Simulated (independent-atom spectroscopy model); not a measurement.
# Microprobe k-ratios of Nb₂Bi₂PbO₉

Material: Nb₂Bi₂PbO₉, density 8.221 g/cm³ (from a cell in the Crystallography Open Database). Simulated microprobe data: single-scattering Monte Carlo (8000 tracks, Dirac elastic cross sections, Joy-Luo stopping), k-ratios against notional pure-element standards, absorption on the way out, no fluorescence or Coster-Kronig feeding. H to Be give no line. Absorption of lines under 1 keV comes from tables that are poor there, so their k-ratios are uncertain by tens of per cent; lines near an edge of the matrix are ill-defined too.

Input settings:

```yaml
task: "epma"
elements: ["Nb", "Bi", "Pb", "O"]
counts: [2, 2, 1, 9]
density: 8.221   # g/cm^3
beam_energy: 25.0   # keV
take_off_angle: 40   # deg
```

Beam 25 keV at normal incidence, take-off angle 40°.

```csv
line,mass share (%),k-ratio,k / mass fraction,escaping fraction,mean depth (nm)
Nb Lα,19.5,0.177,0.91,0.59,500
Bi Mα,43.8,0.373,0.85,0.57,500
Pb Mα,21.7,0.208,0.96,0.64,500
O Kα,15.1,0.0324,0.21,0.07,540
```

Run: 1.1 s of CPU time on 1 thread of Intel(R) Xeon(R) Processor @ 2.60GHz (shared host), peak memory 0.87 GiB. The time includes the standards where they had not yet been cached.
